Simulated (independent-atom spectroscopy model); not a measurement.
Calculated: angle-resolved photoelectron peak ratio of a uniform film on a substrate, with effective attenuation lengths from TPP-2M inelastic mean free paths (nominal band gaps) corrected for elastic scattering by the single-scattering albedo, Dirac-Hartree-Slater cross sections, magic-angle geometry in the dipole approximation. Angles are from the surface normal. Film InSb (5.71 g/cm³) on SiC (3.21 g/cm³), photon energy 9251.7 eV, peaks Sb 2p3/2 (film) and Si 1s (substrate).

Attenuation lengths: 8.32 nm for the film peak in the film, 11.6 nm for the substrate peak in the film and 11.2 nm in the substrate.

Question: The model is R = R∞·[1 − exp(−d/(L_f cos θ))]/exp(−d/(L_s cos θ)), with L_f and L_s the lengths of the film and substrate peaks in the film, and R∞ = 1.617 the ratio of the two bulk signals. How thick is the film?

| emission angle (°) | film/substrate ratio |
| --- | --- |
| 0 | 0.106 |
| 10 | 0.108 |
| 20 | 0.113 |
| 30 | 0.123 |
| 40 | 0.140 |
| 45 | 0.151 |
| 50 | 0.167 |
| 55 | 0.188 |

Answer: d = 0.54 nm. At normal emission 1 − exp(−d/L_f) = 0.0628 and exp(−d/L_s) = 0.955, which gives R ≈ 0.106.
